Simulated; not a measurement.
A run. Input:

Input:
```yaml
crystal:
  lattice:
    - [1.5925779797, 0.9194753253, 7.4307755254]
    - [-1.5925779797, 0.9194753253, 7.4307755254]
    - [0.0, -1.8389506506, 7.4307755254]
  atoms:
    - { symbol: Mo, position: [0.9997839949, 0.9997839949, 0.9997839949] }
    - { symbol: S, position: [0.4032135565, 0.4032135565, 0.4032135565] }
    - { symbol: S, position: [0.2630224486, 0.2630224486, 0.2630224486] }
kpoints:
  mp_grid: { grid: [10, 10, 10] }
  band_path:
    path:
      - [[0.0, 0.0, 0.0], [0.5, 0.5, 0.5], [0.8231258045, 0.1768741955, 0.5]]  # Γ-T-H_2
      - [[0.5, -0.1768741955, 0.1768741955], [0.5, 0.0, 0.0], [0.0, 0.0, 0.0], [0.3384370977, -0.3384370977, 0.0]]  # H_0-L-Γ-S_0
      - [[0.6615629023, 0.0, 0.3384370977], [0.5, 0.0, 0.5], [0.0, 0.0, 0.0]]  # S_2-F-Γ
      - [VBM, CBM]
    npoints: 16
basis: { xc_grid: 2 }
hamiltonian:
  xc: pbe
  pseudopotentials: { paw: { folder: ./paw }, kind: paw }
scf:
  n_extra_bands: 8
  convergence: { dr2_threshold: 0.0000000001 }
  occupations: { method: fixed }
checkpoint: { write: static.run }
output:
  forces: true
  stress: true
  eigenvalues: true
  cutoff_correction: 700 eV
  dos:
    e_range: [-15.0, 12.0]
    de: 0.05
    nscf_kmesh: { grid: [15, 15, 15] }
    projected: { site_lists: { cell: [Mo, S] } }
```

Output (shortened):

```
basis.fft_grid_basis auto: the FFT boxes are laid along the combinations [[1, 0, -1], [0, 1, -1], [0, 0, 1]] of the cell's own vectors, 3.185, 3.185 and 7.655 …
Pseudopotential: Mo, paw, valence charge 14
Pseudopotential: S, paw, valence charge 6
Functional definition: PBE
Crystal: 3 atoms, lattice volume = 65.287 Å³
Basis set: ecut = 420 eV, 1291 PW (Γ), FFT grids on a1−a3, a2−a3, a3, exchange–correlation on 48×48×108 points (8 copies of the dense FFT grid, shifted against one another)
Bands: 21, of which v1, the nominal top of the filled ones, is band 13 counted from 1 (12 counted from 0)
Symmetry: 6 space group operations
Space group: R3m (ITA 160), of the structure as read, at distance tolerance 4.0e-5 Å
k-points: 116 of 1000 (time reversal used)
SCF iter   1: F=—  HF=-6763.643666 eV  |F-HF|=—  |Δ(HF+E_count)|=         —  Δρ=5.58e-2  dr2=2.61e0  ethr=3.10e-3  ⟨swp⟩=5.5  Hψ=11483  notcnv=0  defer=646
preconditioner: auto → none
SCF iter   2: F=—  HF=-6763.080556 eV  |F-HF|=—  |Δ(HF+E_count)|=   5.63e-1  Δρ=3.63e-2  dr2=1.57e0  ethr=3.10e-3  ⟨swp⟩=3.0  Hψ=5504  notcnv=0  defer=641
SCF iter   3: F=—  HF=-6763.086281 eV  |F-HF|=—  |Δ(HF+E_count)|=   5.72e-3  Δρ=3.01e-2  dr2=1.64e0  ethr=3.10e-3  ⟨swp⟩=3.3  Hψ=4793  notcnv=0  defer=623
SCF iter   4: F=—  HF=-6762.888428 eV  |F-HF|=—  |Δ(HF+E_count)|=   1.98e-1  Δρ=1.42e-2  dr2=2.51e-1  ethr=3.10e-3  ⟨swp⟩=1.8  Hψ=3299  notcnv=0  defer=651
SCF iter   5: F=—  HF=-6762.855845 eV  |F-HF|=—  |Δ(HF+E_count)|=   3.26e-2  Δρ=2.61e-3  dr2=7.24e-3  ethr=9.65e-4  ⟨swp⟩=2.0  Hψ=2489  notcnv=0  defer=693
SCF iter   6: F=—  HF=-6762.855304 eV  |F-HF|=—  |Δ(HF+E_count)|=   5.42e-4  Δρ=3.31e-4  dr2=6.33e-5  ethr=2.78e-5  ⟨swp⟩=2.3  Hψ=3065  notcnv=0  defer=696
SCF iter   7: F=—  HF=-6762.855324 eV  |F-HF|=—  |Δ(HF+E_count)|=   2.04e-5  Δρ=1.96e-4  dr2=1.13e-4  ethr=2.43e-7  ⟨swp⟩=3.3  Hψ=4182  notcnv=0  defer=695
SCF iter   8: F=—  HF=-6762.855308 eV  |F-HF|=—  |Δ(HF+E_count)|=   1.65e-5  Δρ=7.26e-5  dr2=1.27e-5  ethr=2.43e-7  ⟨swp⟩=2.2  Hψ=2832  notcnv=0  defer=584
SCF iter  12: F=-6762.855305 eV  HF=-6762.855305 eV  |F-HF|=1.18e-11  |Δ(HF+E_count)|=  8.19e-11  Δρ=1.53e-7  dr2=1.95e-11  ethr=1.00e-12  ⟨swp⟩=14.4  Hψ=17304  notcnv=0
SCF 1 converged in 12 iterations: F = -6762.855305 eV  dr2 = 1.95e-11
NSCF: frozen V_eff on 32 k-points
NSCF: frozen V_eff on 32 k-points
NSCF: frozen V_eff on 32 k-points
NSCF: frozen V_eff on 28 k-points
NSCF: frozen V_eff on 24 k-points
NSCF: frozen V_eff on 16 k-points
NSCF: frozen V_eff on 24 k-points
NSCF: frozen V_eff on 24 k-points
NSCF: frozen V_eff on 21 k-points
NSCF: frozen V_eff on 14 k-points
NSCF: frozen V_eff on 132 k-points
NSCF: frozen V_eff on 344 k-points
SCF converged after 12 iterations
Free energy (F): -6762.855305 eV
Harris-Foulkes:  -6762.855305 eV  (|F-HF|=1.18e-11)
Internal energy: -6762.855305 eV  (E = F + TS)
E sigma→0 (E₀):  -6762.855305 eV
Estimated correction to a cutoff of 700 eV: -0.002142 eV
Fermi energy:    7.534482 eV
--- Per-component energies (eV) ---
  E_band       = -230.985677
  E_kinetic    = 633.036209
  E_local      = -2927.872836  (includes V_loc(G=0)·N_el)
  E_nonlocal   = 216.744697
  E_hartree    = 1205.278148
  E_xc         = -353.963946
  E_vxc        = -385.054798  (∫ρ·V_xc dr)
  E_paw        = -4428.515699  (= ΣΔE_a)
  E_vpaw       = -178.395250  (= ΣTr[D̂ρ^β])
  E_aug_tail   = 0.000046  (compensation charges beyond the density's cutoff)
  E_ewald      = -1107.561923
  E_smearing   =  0.000000  (= −TS)
  E_closure    =  0.000000  (closes the sum)
  Σ components = -6762.855305   (vs F -6762.855305, Δ=0.00e0)
  [band-id]    e_kinetic+e_local+e_nonlocal+2·e_hartree+e_vxc+e_vpaw+e_augmentation_tail = -230.985637   (vs E_band -230.985677, Δ=3.98e-5)
--- Forces (eV/Å), atoms counted from 1 ---
  atom   1  Mo     0.00000000     0.00000000     0.00011224
  atom   2  S      0.00000000     0.00000000    -0.00026571
  atom   3  S      0.00000000     0.00000000     0.00015259
  max |Σ_I F_I| component: 8.80e-7 eV/Å
--- Stress (GPa, compression-positive) ---
       -0.001806       0.000000       0.000000
        0.000000      -0.001806       0.000000
        0.000000       0.000000       0.000473
  P = ⅓ Tr σ = -0.0010 GPa (-0.010 kbar)
--- Band table (eV; the first three rows and the last of 116) ---
  k-point 0: bands = ["-53.5449", "-27.6758", "-27.4715", "-27.4715", "-6.7539", "-5.4231", "1.6573", "4.7228", "4.7228", "5.8255", "5.8255", "5.8590", "7.1487", "10.0811", "10.0811", "10.3358", "10.3358", "13.1707", "14.2811", "16.3034", "18.0823"]
  k-point 1: bands = ["-53.5413", "-27.6687", "-27.5076", "-27.4797", "-6.6077", "-5.3645", "1.8247", "4.4047", "4.8753", "5.0593", "5.5983", "6.3660", "7.1123", "9.9067", "9.9410", "10.1754", "10.3296", "13.6947", "14.6621", "16.9276", "17.6887"]
  k-point 2: bands = ["-53.5321", "-27.6502", "-27.6009", "-27.5011", "-6.2024", "-5.2021", "2.2016", "3.7550", "4.2283", "5.1061", "5.2855", "6.3064", "6.8336", "9.3985", "9.8395", "10.0781", "10.8434", "14.2798", "15.8710", "16.9515", "17.0538"]
  k-point 115: bands = ["-53.5449", "-27.6758", "-27.4715", "-27.4715", "-6.7351", "-5.4577", "1.8191", "4.7222", "4.7222", "5.2930", "5.8269", "5.8269", "7.5345", "10.0869", "10.0869", "10.3277", "10.3277", "13.5490", "14.4112", "16.3540", "18.0596"]
```

Cost: very roughly 90 core-seconds on shared cores.

The PBE relaxation kept the symmetry of its start. The run is not spin-polarised. A crystal of weakly bound layers computed without a dispersion correction: the cell and the soft elastic constants depend strongly on that. Spin–orbit coupling is left out wherever it is not named.

Potentials: the earlier of the program's two PAW sets.

The program is a plane-wave DFT code.
